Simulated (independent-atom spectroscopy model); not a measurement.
**X-ray reflectivity of MoS₂ / Si**

Model calculation of the specular X-ray reflectivity by Parratt recursion with Névot-Croce roughness and Henke factors; no beam divergence or background; θ is the grazing angle of incidence, not 2θ. Photon energy 8047.8 eV; layers from the top.

```csv
layer,density (g/cm³),thickness (nm),roughness of its top (nm)
MoS₂,4.81,7.02,0.89
Si,2.33,substrate,0.12
```

(θ (°), log₁₀ R): (0.100, -0.02), (0.150, -0.03), (0.200, -0.05), (0.250, -0.30), (0.300, -0.54), (0.350, -0.78), (0.400, -1.04), (0.450, -1.33), (0.500, -1.66), (0.550, -2.04), (0.600, -2.50), (0.650, -3.12), (0.700, -3.84), (0.750, -3.60), (0.800, -3.28), (0.850, -3.15), (0.900, -3.12), (0.950, -3.17), (1.000, -3.27), (1.050, -3.43), (1.100, -3.65), (1.150, -3.95), (1.200, -4.34), (1.250, -4.84), (1.300, -5.11), (1.350, -4.85), (1.400, -4.62), (1.450, -4.49), (1.500, -4.44), (1.550, -4.46), (1.600, -4.52), (1.650, -4.61), (1.700, -4.73), (1.750, -4.87), (1.800, -5.01), (1.850, -5.11), (1.900, -5.17), (1.950, -5.20), (2.000, -5.20), (2.050, -5.21), (2.100, -5.22), (2.150, -5.25), (2.200, -5.29), (2.250, -5.34), (2.300, -5.39), (2.350, -5.44), (2.400, -5.50), (2.450, -5.54), (2.500, -5.58), (2.550, -5.62), (2.600, -5.65), (2.650, -5.68), (2.700, -5.72), (2.750, -5.75), (2.800, -5.78), (2.850, -5.82), (2.900, -5.85), (2.950, -5.89), (3.000, -5.92), (3.050, -5.96)

The reflectivity stays below one half from 0.3° on. Away from its ends the grid shows 2 minima deeper than 0.02 in log₁₀ R, and log₁₀ R is -6.0 at 3.05°.
